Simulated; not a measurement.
Input file for the program:

Input:
```yaml
crystal:
  lattice:
    - [3.5993511956, 0.0, 0.0]
    - [0.0, 4.3121707643, 0.0]
    - [0.0, 0.0, 26.0]
  periodic: [true, true, false]
  atoms:
    - { symbol: C, position: [0.3061491921, 0.1612800291, 0.5] }
    - { symbol: C, position: [0.6938508079, 0.1612800291, 0.5] }
    - { symbol: C, position: [0.3061491921, 0.8387199709, 0.5] }
    - { symbol: C, position: [0.6938508079, 0.8387199709, 0.5] }
    - { symbol: C, position: [0.0, 0.3394260252, 0.5] }
    - { symbol: C, position: [0.0, 0.6605739748, 0.5] }
kpoints:
  mp_grid: { grid: [16, 14, 1] }
hamiltonian:
  xc: r2scan
  dispersion: d4
  pseudopotentials: { kind: paw }
scf:
  occupations: { method: gaussian, width: 0.05 }
relax:
  f_tol: 0.005
  max_steps: 150
output:
  eigenvalues: true
  stress: true
  write_potential: true
  volumetric_format: []
```

Output (shortened):

```
WARN output.stress: scf.convergence.dr2_threshold = 2.5e-8 eV (the default of a walk held to its f_tol) is looser than the 6e-10 eV advised for a printed …
Pseudopotential: C, paw, valence charge 4
Functional definition: r2SCAN
Crystal: 6 atoms, lattice volume = 403.546 Å³
Basis set: ecut = 500 eV, 10269 PW (Γ), exchange–correlation on 108×128×768 points (64 copies of the dense FFT grid, shifted against one another)
Bands: 18, of which v1, the nominal top of the filled ones, is band 12 counted from 1 (11 counted from 0)
Symmetry: 8 space group operations
Space group: Pmmm (ITA 47), of the structure as read, at distance tolerance 7.4e-5 Å
k-points: 72 of 224
SCF 1 converged in 6 iterations: F = -1506.368038 eV  dr2 = 4.15e-7
relax step   1: F+E_penalty+E_count = -1506.36803781 eV  Δ(F+E_penalty+E_count) = +0.000e0 eV  max|allowed force component| = 8.225e-1 eV/Å  Δτ_max = 0.0000 Å  (6 SCF iters, dr2 threshold 6.25e-7 eV, accepted)
Crystal: 6 atoms, lattice volume = 403.546 Å³
SCF 2 converged in 4 iterations: F = -1506.387476 eV  dr2 = 4.58e-7
  Residual-converged pass: ⟨swp⟩=1.3  Hψ=1605  notcnv=0  max |occ|·‖R‖ = 7.1e-9 eV (tolerance 1.0e-8 eV)  dr2=4.58e-7  dr2_τ=1.09e-7  dr2_onsite=8.17e-9  max |Δocc| = 2.0e-13
relax step   2: F+E_penalty+E_count = -1506.38747636 eV  Δ(F+E_penalty+E_count) = -1.944e-2 eV  max|allowed force component| = 3.478e-1 eV/Å  Δτ_max = 0.0058 Å  (4 SCF iters, dr2 threshold 4.23e-5 eV, accepted)
Crystal: 6 atoms, lattice volume = 403.546 Å³
SCF 3 converged in 4 iterations: F = -1506.392432 eV  dr2 = 2.72e-7
  Residual-converged pass: ⟨swp⟩=1.1  Hψ=1589  notcnv=0  max |occ|·‖R‖ = 7.1e-9 eV (tolerance 1.0e-8 eV)  dr2=2.72e-7  dr2_τ=4.06e-8  dr2_onsite=1.97e-9  max |Δocc| = 4.9e-10
relax step   3: F+E_penalty+E_count = -1506.39243170 eV  Δ(F+E_penalty+E_count) = -4.955e-3 eV  max|allowed force component| = 1.018e-1 eV/Å  Δτ_max = 0.0046 Å  (4 SCF iters, dr2 threshold 7.56e-6 eV, accepted)
Crystal: 6 atoms, lattice volume = 403.546 Å³
SCF 4 converged in 4 iterations: F = -1506.392784 eV  dr2 = 1.22e-7
relax step   4: F+E_penalty+E_count = -1506.39278393 eV  Δ(F+E_penalty+E_count) = -3.522e-4 eV  max|allowed force component| = 1.618e-1 eV/Å  Δτ_max = 0.0032 Å  (4 SCF iters, dr2 threshold 8.87e-7 eV, accepted)
Crystal: 6 atoms, lattice volume = 403.546 Å³
SCF 5 converged in 3 iterations: F = -1506.393075 eV  dr2 = 7.54e-7
relax step   5: F+E_penalty+E_count = -1506.39307465 eV  Δ(F+E_penalty+E_count) = -2.907e-4 eV  max|allowed force component| = 5.094e-3 eV/Å  Δτ_max = 0.0013 Å  (3 SCF iters, dr2 threshold 2.24e-6 eV, accepted)
Crystal: 6 atoms, lattice volume = 403.546 Å³
SCF 6 converged in 3 iterations: F = -1506.393075 eV  dr2 = 7.74e-9
relax step   6: F+E_penalty+E_count = -1506.39307500 eV  Δ(F+E_penalty+E_count) = -3.552e-7 eV  max|allowed force component| = 5.617e-3 eV/Å  Δτ_max = 0.0000 Å  (3 SCF iters, accepted)
Crystal: 6 atoms, lattice volume = 403.546 Å³
SCF 7 converged in 3 iterations: F = -1506.393076 eV  dr2 = 6.85e-10
relax step   7: F+E_penalty+E_count = -1506.39307566 eV  Δ(F+E_penalty+E_count) = -6.531e-7 eV  max|allowed force component| = 5.039e-4 eV/Å  Δτ_max = 0.0001 Å  (3 SCF iters, accepted)
Crystal: 6 atoms, lattice volume = 403.546 Å³
Mixer restart at iter 3: flushing history
SCF 8 converged in 4 iterations: F = -1506.393076 eV  dr2 = 1.56e-11
WARN: The output density's exchange-correlation potential varies sharply where the density is thin …
SCF converged after 4 iterations
Stability not checked: this state was not tested for a lower state beside it, because too few of the mixer's solves of this state at the end of the SCF gave a …
an eigenvalue changed by more than its tolerance at an iteration that met the thresholds in force, so the SCF went on 2 times, its first undamped step at …
Free energy (F): -1506.393076 eV
Harris-Foulkes:  -1506.393076 eV  (|F-HF|=1.07e-11)
Internal energy: -1506.391646 eV  (E = F + TS)
E sigma→0 (E₀):  -1506.392361 eV
Entropy (-TS):   -0.001430 eV (-0.238 meV/atom)
Fermi energy:    -4.046706 eV
--- Per-component energies (eV) ---
  E_band       = -339.392904
  E_kinetic    = 563.613970
  E_local      = -20695.883922  (includes V_loc(G=0)·N_el)
  E_nonlocal   = 167.274346
  E_hartree    = 10022.145775
  E_xc         = -287.337480
  E_vxc        = -398.956060  (∫ρ·V_xc dr)
  E_paw        = -606.953362  (= ΣΔE_a)
  E_vpaw       = -42.554464  (= ΣTr[D̂ρ^β])
  E_aug_tail   = 0.000033  (compensation charges beyond the density's cutoff)
  E_vtau       = 22.821679  (kinetic-family band-sum trace: ∫τ·v_τ [+ j·A + Jᵃ·Aᵃ] dr)
  E_ewald      = 9331.089375
  E_disp       = -0.191738  (pairwise vdW)
  E_core_change = -0.148642  (= ΣΔE_core)
  E_smearing   = -0.001430  (= −TS)
  E_closure    =  0.000000  (closes the sum)
  Σ components = -1506.393076   (vs F -1506.393076, Δ=0.00e0)
--- Forces (eV/Å), atoms counted from 1 ---
  atom   1  C     -0.00043373     0.00048691     0.00000000
  atom   2  C      0.00043373     0.00048691     0.00000000
  atom   3  C     -0.00043373    -0.00048691     0.00000000
  atom   4  C      0.00043373    -0.00048691     0.00000000
  atom   5  C      0.00000000     0.00049339     0.00000000
  atom   6  C      0.00000000    -0.00049339     0.00000000
  max |Σ_I F_I| component: 0.00e0 eV/Å
--- 2D stress c σ (N/m, compression-positive) ---
       19.081321       0.000000       0.000000
        0.000000      16.662870       0.000000
        0.000000       0.000000       0.000000
  P = ½ c Tr σ = 17.8721 N/m
--- Band table (eV; the first three rows and the last of 72) ---
  k-point 0: bands = ["-25.9774", "-20.9540", "-19.9424", "-16.8132", "-15.7744", "-12.9550", "-12.8541", "-12.3988", "-10.7247", "-9.6017", "-7.0466", "-4.9105", "-3.2333", "-0.6610 (-0.6613°)", "0.0123 (-0.0286°)", "0.4432", "0.6957", "1.5717"]
  k-point 1: bands = ["-25.9569", "-21.1534", "-19.7791", "-16.7854", "-15.6925", "-12.9856", "-12.8215", "-12.5941", "-10.5307", "-9.6338", "-7.3109", "-4.6202", "-3.2207", "-0.6214 (-0.6217°)", "0.0531 (0.0124°)", "0.4841", "0.7365", "1.6120"]
  k-point 2: bands = ["-25.8971", "-21.5547", "-19.4825", "-16.7026", "-15.4562", "-13.0648", "-13.0208", "-12.7247", "-10.1116", "-9.7403", "-7.8708", "-3.9821", "-3.1848", "-0.5023 (-0.5026°)", "0.1754 (0.1353°)", "0.6070", "0.8588", "1.7325"]
  k-point 71: bands = ["-24.2330", "-22.2043", "-22.1909", "-18.7615", "-12.8766", "-12.7914", "-10.2418", "-9.9374", "-9.8551", "-9.1912", "-9.1020", "-7.9909", "-4.8176", "3.0201 (3.0201°)", "3.3363 (3.3363°)", "3.9852 (3.9851°)", "4.1929", "4.4119"]
  ° read free of the cell's end (the report's vacuum.weakly_bound_levels)
--- Relaxed structure (7 steps of the walk, 7 accepted, 0 SCFs on fresh bases) ---
  F+E_penalty+E_count = -1506.39307566 eV   max|allowed force component| = 5.039e-4 eV/Å
  cell:  # Å, volume = 403.5464 Å³
    - [3.5993511956, 0.0, 0.0]
    - [0.0, 4.3121707643, 0.0]
    - [0.0, 0.0, 26.0]
  atoms:
    - { symbol: C, position: [0.3073150304552894, 0.16407189388209492, 0.49999999999999994] }
    - { symbol: C, position: [0.6926849695447106, 0.16407189388209492, 0.49999999999999994] }
    - { symbol: C, position: [0.3073150304552894, 0.8359281061179048, 0.49999999999999994] }
    - { symbol: C, position: [0.6926849695447106, 0.8359281061179048, 0.49999999999999994] }
    - { symbol: C, position: [0.0, 0.34137909547596046, 0.49999999999999994] }
    - { symbol: C, position: [0.0, 0.6586209045240393, 0.49999999999999994] }
```

Cost: roughly 11 core-minutes on shared cores.

This run is a variant of the relaxed cell: strain -4 % along x, -4 % along y, atoms relaxed.

The layer was typed in or built on a layer type; whether it exists free-standing was not checked. It is flat by the symmetry kept. The strained cell keeps its size and symmetry.

Potentials: the later of the program's two PAW sets.

The program is a plane-wave DFT code.
